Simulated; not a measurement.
Input:

SbTeI:
```
SbTeI
1.0
    7.43521     2.15153     0.00000
   -7.43521     2.15153     0.00000
   -6.39114     0.00000     7.45207
Sb Te I
2 2 2
Direct
  0.13018   0.86982   0.50318
  0.86982   0.13018   0.49682
  0.18691   0.81309   0.27506
  0.81309   0.18691   0.72494
  0.43003   0.56997   0.22455
  0.56997   0.43003   0.77545
```

This is the PBE-relaxed structure. Tensor components refer to the Cartesian frame of this cell.

Question: All from PBE (plane waves, PAW), unless another level is named. Estimate the formation energy from the elements (no fitted shifts).

Answer: -0.24 eV/atom.

Question: Give the electron effective mass.

Answer: 0.17, 0.21, 3.7 mₑ (principal values).

Question: Give the hole effective mass.

Answer: 0.80, 0.80, 1.8 mₑ (principal values).

Question: And the band gap?

Answer: 0.89 eV (indirect).

Question: Predict the valence-band maximum.

Answer: on the Γ–C line, 22 % of the way from Γ (k = -0.062, -0.062, 0.000).

Question: What about the weight of the valence-edge state by species (Voronoi cells)?

Answer: Te 57 %, Sb 27 %, I 15 %.

Space group C2/m. The workflow started from a Materials Project entry (that database holds measured and hypothetical structures alike); the Crystallography Open Database files this formula in space group No. 12, but the cells were not matched. Whether it is the stable phase at ambient conditions was not checked. The PBE relaxation kept the symmetry of its start; whether a distortion lowers the energy is not shown. A crystal of weakly bound chains computed without a dispersion correction: the cell and the soft elastic constants depend strongly on that. The references are the lowest solids computed at this level, not always the standard phases. Spin–orbit coupling is left out wherever it is not named.

Potentials: the later of the program's two PAW sets.
